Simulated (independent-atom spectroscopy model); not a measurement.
Calculated for a thin film: kinematic factor at the mean atomic weight, Rutherford cross section in the laboratory frame with L'Ecuyer screening, area = atoms × cross section. Energy loss, isotope splitting and nuclear resonances are left out, resolution is ideal, and atoms about as light as the ion give no peak. Conditions: 0.2 MeV ¹H ions, scattering angle 120°.

Q: Which composition gives this spectrum?

| energy (keV) | relative intensity |
| --- | --- |
| 178.8 | 27.3 |
| 189.3 | 100.0 |
| 193.3 | 40.0 |

In this model the signal per atom, relative to the largest, is 0.114 for the peak at 178.8, 0.417 for the peak at 189.3, 1.00 for the peak at 193.3.

A. YMn₄Al₈
B. Y₂Mn₅Al₅
C. YMn₆Al₆
D. YMnAl

A: C. Assignments: 178.8 Al, 189.3 Mn, 193.3 Y. Intensity over signal per atom gives Al 27.3/0.114 ≈ 240, Mn 100.0/0.417 ≈ 240, Y 40.0/1.00 ≈ 40, in the ratio 6 : 6 : 1.
